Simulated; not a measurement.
Unnamed-code input:

Unnamed-code input:
```yaml
crystal:
  lattice:
    - [-2.3261172041, 2.3261172041, 2.3261172041]
    - [2.3261172041, -2.3261172041, 2.3261172041]
    - [2.3261172041, 2.3261172041, -2.3261172041]
  atoms:
    - { symbol: B, position: [0.0, 0.25, 0.5] }
    - { symbol: B, position: [0.25, 0.5, 0.0] }
    - { symbol: B, position: [0.5, 0.0, 0.25] }
    - { symbol: B, position: [0.25, 0.25, 0.25] }
kpoints:
  mp_grid: { grid: [8, 8, 8] }
basis: { xc_grid: 2 }
hamiltonian:
  xc: pbe
  pseudopotentials: { kind: paw }
scf:
  occupations: { method: gaussian, width: 0.01 }
relax:
  f_tol: 0.01
  max_steps: 60
  cell: { stress_tol: 0.015 }
output: { eigenvalues: true }
```

Output (shortened):

```
Relaxation: its limit of steps is 60 (relax.max_steps)
Pseudopotentials: kind: paw
Pseudopotential: B, paw, valence charge 3
Functional definition: PBE
Crystal: 4 atoms, lattice volume = 50.345 Å³
Basis set: ecut = 420 eV, 959 PW (Γ), exchange–correlation on 54×54×54 points (8 copies of the dense FFT grid, shifted against one another)
Bands: 10, of which v1, the nominal top of the filled ones, is band 6 counted from 1 (5 counted from 0)
Symmetry: 24 space group operations
Space group: I4132 (ITA 214), of the structure as read, at distance tolerance 3.7e-5 Å
k-points: 29 of 512 (time reversal used)
Initial wavefunctions: pseudopotential atomic-orbital guess
Eigensolver: davidson
Functional: x = pbe(κ = 0.804, μ = 0.2195149727645171), c = pbe(β = 0.06672455060314922)
SCF iter   1: F=—  HF=-620.993092 eV  |F-HF|=—  |Δ(HF+E_count)|=         —  Δρ=6.51e-3  dr2=3.15e-2  ethr=1.77e-3  ⟨swp⟩=5.7  Hψ=2038  notcnv=0
all-band conjugate gradients solve this SCF's bands
preconditioner: auto → none
SCF iter   2: F=—  HF=-620.986826 eV  |F-HF|=—  |Δ(HF+E_count)|=   6.27e-3  Δρ=1.84e-3  dr2=2.30e-3  ethr=2.62e-4  ⟨swp⟩=3.0  Hψ=795  notcnv=0
SCF iter   3: F=—  HF=-620.988060 eV  |F-HF|=—  |Δ(HF+E_count)|=   1.23e-3  Δρ=4.68e-4  dr2=7.34e-5  ethr=1.92e-5  ⟨swp⟩=2.2  Hψ=579  notcnv=0
SCF iter   4: F=—  HF=-620.988331 eV  |F-HF|=—  |Δ(HF+E_count)|=   2.70e-4  Δρ=1.97e-5  dr2=1.05e-7  ethr=6.12e-7  ⟨swp⟩=2.0  Hψ=580  notcnv=0
iter 5 did not close the SCF: its close was put off for the readings that it lacked (scf_convergence_deferred on its scf_iter line)
SCF iter   5: F=-620.988331 eV  HF=-620.988331 eV  |F-HF|=2.00e-8  |Δ(HF+E_count)|=   2.37e-7  Δρ=3.66e-6  dr2=3.93e-9  ethr=8.77e-10  ⟨swp⟩=2.0  Hψ=464  notcnv=0
SCF iter   6: F=-620.988331 eV  HF=-620.988331 eV  |F-HF|=6.87e-11  |Δ(HF+E_count)|=   2.32e-8  Δρ=2.66e-7  dr2=2.40e-11  ethr=3.28e-11  ⟨swp⟩=2.5  Hψ=1201  notcnv=0
SCF 1 converged in 6 iterations: F = -620.988331 eV  dr2 = 2.40e-11
relax step   1: F+E_penalty+E_count = -620.98833110 eV  Δ(F+E_penalty+E_count) = +0.000e0 eV  max|allowed force component| = 1.665e-16 eV/Å  Δτ_max = 0.0000 Å  P = +0.046 GPa  Ω = 50.345 Å³  (6 SCF iters, dr2 threshold 1.00e-7 eV, accepted)
density extrapolation: transplant  |δρ|_rms = 8.094e-2 e/Å³  SAD shift = 6.467e-5 e/Å³
Crystal: 4 atoms, lattice volume = 50.357 Å³
Initial density: handed on by an earlier stage of this run
Initial wavefunctions: those handed on with the density
iter 1 solved again at ethr=7.52e-9 eV; its pass at ethr=3.10e-3 eV (dr2=9.02e-7 eV) is discarded
SCF iter   1: F=—  HF=-620.988319 eV  |F-HF|=—  |Δ(HF+E_count)|=         —  Δρ=3.39e-5  dr2=8.82e-7  ethr=7.52e-9  ⟨swp⟩=1.0  Hψ=2246  notcnv=0
preconditioner: auto → none
SCF iter   2: F=—  HF=-620.988318 eV  |F-HF|=—  |Δ(HF+E_count)|=   2.90e-7  Δρ=8.29e-6  dr2=5.64e-8  ethr=7.35e-9  ⟨swp⟩=2.0  Hψ=462  notcnv=0
SCF iter   3: F=-620.988318 eV  HF=-620.988318 eV  |F-HF|=5.98e-10  |Δ(HF+E_count)|=   1.23e-8  Δρ=1.66e-6  dr2=8.21e-10  ethr=4.35e-11  ⟨swp⟩=4.9  Hψ=985  notcnv=0
SCF 2 converged in 3 iterations: F = -620.988318 eV  dr2 = 8.21e-10
relax step   2: F+E_penalty+E_count = -620.98831827 eV  Δ(F+E_penalty+E_count) = +1.283e-5 eV  max|allowed force component| = 1.619e-16 eV/Å  Δτ_max = 0.0000 Å  P = +0.019 GPa  Ω = 50.357 Å³  energy of the carried Pulay correction = -1.531e-5 eV  (3 SCF iters, dr2 threshold 5.22e-9 eV, accepted)
density extrapolation: transplant  |δρ|_rms = 8.092e-2 e/Å³  SAD shift = 4.576e-5 e/Å³
Crystal: 4 atoms, lattice volume = 50.366 Å³
iter 1 solved again at ethr=3.86e-9 eV; its pass at ethr=3.10e-3 eV (dr2=4.63e-7 eV) is discarded
SCF iter   1: F=—  HF=-620.988308 eV  |F-HF|=—  |Δ(HF+E_count)|=         —  Δρ=2.39e-5  dr2=4.53e-7  ethr=3.86e-9  ⟨swp⟩=1.0  Hψ=2246  notcnv=0
preconditioner: auto → none
SCF iter   2: F=—  HF=-620.988308 eV  |F-HF|=—  |Δ(HF+E_count)|=   1.41e-7  Δρ=6.14e-6  dr2=3.10e-8  ethr=3.77e-9  ⟨swp⟩=2.0  Hψ=462  notcnv=0
SCF iter   3: F=-620.988308 eV  HF=-620.988308 eV  |F-HF|=5.15e-10  |Δ(HF+E_count)|=   4.37e-9  Δρ=1.42e-6  dr2=6.15e-10  ethr=7.46e-12  ⟨swp⟩=3.0  Hψ=1191  notcnv=0
SCF 3 converged in 3 iterations: F = -620.988308 eV  dr2 = 6.15e-10
relax step   3: F+E_penalty+E_count = -620.98830795 eV  Δ(F+E_penalty+E_count) = +1.032e-5 eV  max|allowed force component| = 2.718e-16 eV/Å  Δτ_max = 0.0000 Å  P = +0.000 GPa  Ω = 50.366 Å³  energy of the carried Pulay correction = -2.615e-5 eV  (3 SCF iters, dr2 threshold 8.96e-10 eV, accepted)
Crystal: 4 atoms, lattice volume = 50.366 Å³
Initial wavefunctions: pseudopotential atomic-orbital guess (no wavefunctions were taken with the density)
iter 1 solved again at ethr=3.53e-8 eV; its pass at ethr=3.10e-3 eV (dr2=4.24e-6 eV) is discarded
SCF iter   1: F=—  HF=-620.988308 eV  |F-HF|=—  |Δ(HF+E_count)|=         —  Δρ=1.47e-6  dr2=6.12e-10  ethr=3.53e-8  ⟨swp⟩=3.9  Hψ=3029  notcnv=0
preconditioner: auto → none
SCF iter   2: F=—  HF=-620.988308 eV  |F-HF|=—  |Δ(HF+E_count)|=   4.57e-7  Δρ=7.08e-7  dr2=1.86e-10  ethr=5.10e-12  ⟨swp⟩=2.8  Hψ=512  notcnv=0
SCF iter   3: F=—  HF=-620.988308 eV  |F-HF|=—  |Δ(HF+E_count)|=  1.90e-10  Δρ=1.91e-7  dr2=1.58e-11  ethr=1.55e-12  ⟨swp⟩=2.3  Hψ=462  notcnv=0
SCF iter   4: F=-620.988308 eV  HF=-620.988308 eV  |F-HF|=2.27e-13  |Δ(HF+E_count)|=  3.87e-12  Δρ=5.93e-8  dr2=1.28e-12  ethr=1.00e-12  ⟨swp⟩=5.1  Hψ=1097  notcnv=0
SCF 4 converged in 4 iterations: F = -620.988308 eV  dr2 = 1.28e-12
relax step   4: F+E_penalty+E_count = -620.98830795 eV  Δ(F+E_penalty+E_count) = -7.071e-11 eV  max|allowed force component| = 1.712e-16 eV/Å  Δτ_max = 0.0000 Å  P = +0.001 GPa  Ω = 50.366 Å³  stress off target by 7.26e-4 GPa  SCF on the basis re-selected at this cell (its energy is not comparable with the rows above)  (4 SCF iters)
basis re-selected at this cell: Δ(F+E_penalty+E_count) = -7.071e-11 eV, ΔP = +0.001 GPa vs the last step
the relaxation is at rest under the 24 symmetry operations that the run kept from its start: a minimum is not shown …
SCF converged after 4 iterations
Stability not checked (too_few_readings)
Free energy (F): -620.988308 eV
Harris-Foulkes:  -620.988308 eV  (|F-HF|=2.27e-13)
Internal energy: -620.988308 eV  (E = F + TS)
E sigma→0 (E₀):  -620.988308 eV
Fermi energy:    3.188249 eV
--- Per-component energies (eV) ---
  E_band       = -21.904124
  E_kinetic    = 184.014054
  E_local      = -232.520275  (includes V_loc(G=0)·N_el)
  E_nonlocal   = 51.457474
  E_hartree    = 66.135243
  E_xc         = -123.902722
  E_vxc        = -146.010132  (∫ρ·V_xc dr)
  E_paw        = -314.769795  (= ΣΔE_a)
  E_vpaw       = -11.115707  (= ΣTr[D̂ρ^β])
  E_aug_tail   = -0.000010  (compensation charges beyond the density's cutoff)
  E_ewald      = -251.402277
  E_smearing   =  0.000000  (= −TS)
  E_closure    = 0.000000  (closes the sum)
  Σ components = -620.988308   (vs F -620.988308, Δ=0.00e0)
  [band-id]    e_kinetic+e_local+e_nonlocal+2·e_hartree+e_vxc+e_vpaw+e_augmentation_tail = -21.904111   (vs E_band -21.904124, Δ=1.30e-5)
--- Forces (eV/Å), atoms counted from 1 ---
  atom   1  B      0.00000000     0.00000000     0.00000000
  atom   2  B      0.00000000     0.00000000     0.00000000
  atom   3  B      0.00000000     0.00000000     0.00000000
  atom   4  B      0.00000000     0.00000000     0.00000000
  max |Σ_I F_I| component: 7.86e-17 eV/Å
--- Stress (GPa, compression-positive) ---
        0.000726       0.000000       0.000000
        0.000000       0.000726       0.000000
        0.000000       0.000000       0.000726
  P = ⅓ Tr σ = 0.0007 GPa (0.007 kbar)
  The stress holds the Pulay correction. Without it, at fixed plane waves, as pw.x and ABINIT print it: P = -0.1993 GPa
  The stress includes an estimate of the error left by incomplete SCF convergence (largest component  0.0000 GPa; it does not cover the PAW one-centre terms).
--- Band table (eV; the first three rows and the last of 29) ---
  k-point 0: bands = ["-8.0836", "-0.5573", "-0.5573", "-0.5573", "0.8472", "0.8472", "3.9939", "3.9939", "3.9939", "10.6497"]
  k-point 1: bands = ["-7.9415", "-1.7318", "-0.7978", "0.0965", "0.7658", "1.0729", "4.0486", "4.2469", "4.4161", "11.0586"]
  k-point 2: bands = ["-7.5277", "-3.0374", "-1.2478", "0.2445", "0.5508", "1.2903", "4.4381", "4.8909", "5.4448", "10.3869"]
  k-point 28: bands = ["-4.5864", "-4.5864", "-4.5864", "0.0265", "0.0265", "0.0265", "7.1146", "7.4792", "7.4792", "7.4792"]
  band table: 10 of 10 bands, residual norms ≤ 1.0e-3 eV
--- Relaxed structure (3 steps of the walk, 3 accepted, 1 SCFs on fresh bases) ---
  F+E_penalty+E_count = -620.98830795 eV   max|allowed force component| = 1.712e-16 eV/Å   (the final SCF, on the basis selected at the relaxed cell)
to start a new deck from the relaxed geometry:
  cell:  # Å, volume = 50.3658 Å³
    - [-2.3264405105928785, 2.3264405105928785, 2.3264405105928785]
    - [2.3264405105928785, -2.3264405105928785, 2.3264405105928785]
    - [2.3264405105928785, 2.3264405105928785, -2.3264405105928785]
  atoms:
    - { symbol: B, position: [0.0, 0.24999999999999994, 0.49999999999999994] }
    - { symbol: B, position: [0.24999999999999994, 0.49999999999999994, 0.0] }
    - { symbol: B, position: [0.49999999999999994, 0.0, 0.24999999999999994] }
    - { symbol: B, position: [0.24999999999999997, 0.24999999999999997, 0.24999999999999997] }
```

Cost: very roughly 9 core-seconds on shared cores.

Space group I4_132. The start of the workflow was typed in or built on a structure type; neither database checked (COD, Materials Project) lists it. It is not the phase usual at ambient conditions (space group No. 166). The cell was relaxed with PBE under the symmetry of its start; whether a distortion lowers the energy is not shown.

Potentials: the later of the program's two PAW sets.

The unnamed code is a plane-wave DFT program.
